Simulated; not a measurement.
Y2Si in space group P4/nmm (No. 129; Y on 2a, Y on 2c, Si on 2c) under volume change, HSE06 in a plane-wave PAW code, shape and atoms relaxed at each volume.

```tsv
V (Å³/atom)	E − E(relaxed) (meV/atom)	P (GPa)
23.138	?	?
23.901	21.8	4.74
24.664	5.2	2.23
25.427	0.0	0.00
26.190	?	?
26.952	17.7	-3.54
```

**Question.** Some entries are withheld; supply them.

**Answer.** 
- 23.138, E − E(relaxed) (meV/atom): 50.8
- 23.138, P (GPa): 7.56
- 26.190, E − E(relaxed) (meV/atom): 4.7
- 26.190, P (GPa): -1.91

**Question.** What does a third-order Birch–Murnaghan fit give for V₀, B₀ and B′?

**Answer.** V₀ = 25.44 Å³/atom, B₀ = 68.1 GPa, B′ = 3.4.

A made-up cell: these elements were put on the sites of a structure type; neither database checked (COD, Materials Project) lists it. Whether it is the stable phase at ambient conditions was not checked. Symmetry was held in the HSE06 relaxation; whether a distortion lowers the energy is not shown. No spin polarisation was allowed. The hybrid run found no gap, on a coarse k-mesh.

Potentials: the later of the program's two PAW sets.
